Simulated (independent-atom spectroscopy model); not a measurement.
**LiCo₅O₇F: neutron scattering length density**

Material: LiCo₅O₇F, density 5.063 g/cm³ (from a DFT-relaxed cell). Calculated from tabulated bound coherent scattering lengths (real part) and cross sections, with absorption scaled as 1/v; nuclear scattering only.

Wavelength 1 Å.

* Scattering length density: 4.01 × 10⁻⁶ Å⁻²
* Critical q: 0.0142 Å⁻¹
* Absorption coefficient: 1.01 cm⁻¹
* Incoherent coefficient: 0.176 cm⁻¹
* N × coherent cross section (no crystal structure): 0.268 cm⁻¹
* 1/e length, absorption and incoherent: 8.47 mm
* X-ray scattering length density at Cu Kα (rₑNΣf₁, Henke): 38.0 × 10⁻⁶ Å⁻²
